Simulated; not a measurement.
In plane-wave PAW PBEsol, Ti in the diamond structure (Fd-3m) relaxes to a = 5.865 Å. Ti has 4 nearest neighbours from 2.54 Å (tetrahedral).

Electronic character: metallic (no gap). The magnetic state found is ferromagnetic. The net moment is 2.15 μB per atom.

The bulk modulus is 22.2 GPa. The relaxed-ion elastic constants in GPa are C11 = -17.6, C12 = 41.5, C44 = -149.

The start of the workflow was typed in or built on a structure type; neither database checked (COD, Materials Project) lists it. It is not the phase usual at ambient conditions (space group No. 194). The PBEsol relaxation kept the symmetry of its start. At this level the phase is mechanically unstable. The final state is ferromagnetic, chosen from 4 collinear starts compared on coarse meshes (ties went to the first, and starts can fall back to one state), not a proven ground state. As this level gives no gap, shear constants depend on the k-mesh and smearing (Fermi–Dirac, 0.1 eV here).

Potentials: the earlier of the program's two PAW sets. The files were generated under PBE; for other functionals the program regenerates the frozen cores, and for LDA and PBEsol the local potential too.
